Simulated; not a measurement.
Starting cell, MgF2 (rutile):

```
CELL_PARAMETERS angstrom
      9.11096     0.00000     0.00000
      4.55548     4.55548     0.00000
      0.00000     0.00000     3.01201
ATOMIC_POSITIONS crystal
  Mg 0.00000 0.50000 0.50000
  Mg 0.50000 0.50000 0.50000
  Mg 0.00000 0.00000 0.00000
  Mg 0.50000 0.00000 0.00000
  F  0.30298 0.19702 0.50000
  F  0.80298 0.19702 0.50000
  F  0.69702 0.80298 0.50000
  F  0.19702 0.80298 0.50000
  F  0.00000 0.30298 0.00000
  F  0.50000 0.30298 0.00000
  F  0.00000 0.69702 0.00000
  F  0.50000 0.69702 0.00000
```

A phonon eigenvector at M = (0.5, 0.5, 0.0) is frozen into this cell: atom i moves by Q times the vector below, so Q is the largest atomic displacement, in Å. The cell is held. It is one choice among 2 degenerate patterns. (q is in reciprocal vectors of the primitive cell; the cell shown is doubled to hold the pattern.)

```
atom       x       y      z
----  ------  ------  -----
Mg1   -0.003  -0.049  0.000
Mg2    0.003   0.049  0.000
Mg3    0.435  -0.432  0.000
Mg4   -0.435   0.432  0.000
F5    -0.118   0.032  0.000
F6     0.118  -0.032  0.000
F7    -0.118   0.032  0.000
F8     0.118  -0.032  0.000
F9     0.703  -0.712  0.000
F10   -0.703   0.712  0.000
F11    0.703  -0.712  0.000
F12   -0.703   0.712  0.000
```

All values below come from LDA (plane waves to 420 eV, PAW, scalar-relativistic). k mesh 7×7×11 (Γ-centred), Fermi-Dirac smearing 0.05 eV. E stands for the smeared free energy. MgF2 was relaxed with its symmetry unable to fall. The relaxation of MgF2 began in Pnnm and ended in this group. ΔE is measured from the undisplaced structure.

```tsv
Q (Å)	ΔE (meV/cell)
-0.2800	678
-0.2333	465
-0.1867	295
-0.1400	withheld
-0.0933	73
-0.0467	18
0.0000	0
0.0467	18
0.0933	73
0.1400	withheld
0.1867	295
0.2333	465
0.2800	678
```

Q: Fit an even polynomial form (powers 2, 4) to the given rows and predict ΔE at Q = -0.1400.

A: Least squares on the 11 given rows: ΔE = (8315)·Q² + (4235)·Q⁴, in meV/cell with Q in Å; root-mean-square residual 0.2 meV/cell. At -0.1400 the fit gives 165 meV/cell; the calculation gives 165 meV/cell, the same to the digits shown. The quadratic term alone would give 163 meV/cell.

(For displaced atoms, the force is minus the slope of the energy, and its curvature is a force constant, which sets phonon frequencies.)
